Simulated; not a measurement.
# Be3Nb2P4: balancing the decomposition

The calculation used DFT PBE, scalar-relativistic, plane waves, PAW. All cells share a 420 eV cutoff and Γ-centred k meshes spaced at most about 0.3 Å⁻¹ (about 0.25 or finer for metals, 2π included). No spin polarisation.

Energies over the elements count from the elements' standard structures at the same level, with no fitted energy shifts. The references include black phosphorus.

All energies are static (0 K, no zero-point motion). The reference form of P is held partly by dispersion forces, which this level lacks.

A trial structure of Be3Nb2P4 (reached from: Cs2Pt3Se4 type (Fmmm); relaxed: space group Fmmm (No. 69), a = 4.666 Å, b = 8.131 Å, c = 11.835 Å) has a formation energy of -0.259 eV/atom. At its composition the lowest mixture among the elements and 13 reference phases computed alike (others may be missing) consists of these:

| phase | source | ΔE_f (eV/atom) |
| --- | --- | --- |
| Be3P2 (Ia-3) | Materials Project | -0.251 |
| NbP (I4_1md) | Materials Project | -1.039 |

Problem. Write the balanced decomposition and find its energy per atom, per formula unit and per mole of formula units.

Solution. Balancing Be, Nb and P gives Be3Nb2P4 → Be3P2 + 2 NbP. The left side holds 9 atoms, and the products take 5/9 (Be3P2) and 4/9 (NbP) of them. The mixture therefore lies at 5/9 × (-0.251) + 4/9 × (-1.039) = -0.601 eV/atom. The reaction energy is -0.601 − (-0.259) = -0.342 eV/atom. Times 9 atoms that is -3.078 eV per Be3Nb2P4, and times 96.485 it is -297 kJ per mole of Be3Nb2P4. Decomposition is downhill, so the trial structure is unstable against this mixture.
